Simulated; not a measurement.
Task: YP (rock salt, Fm-3m) is relaxed with plane-wave PAW PBE. What lattice parameters of the conventional cell result?

Result: a = 5.670 Å.

Task: Is it a metal or does it have a gap at this level?

Result: No gap at this level.

The workflow started from a Materials Project entry (that database holds measured and hypothetical structures alike); the Crystallography Open Database files this formula in space group No. 225, but the cells were not matched. Its standing as an ambient phase is unchecked. The cell was relaxed with PBE under the symmetry of its start; of distortions, only those at the zone centre were tested. No spin polarisation was allowed. Spin–orbit coupling is left out wherever it is not named.

Potentials: the later of the program's two PAW sets.
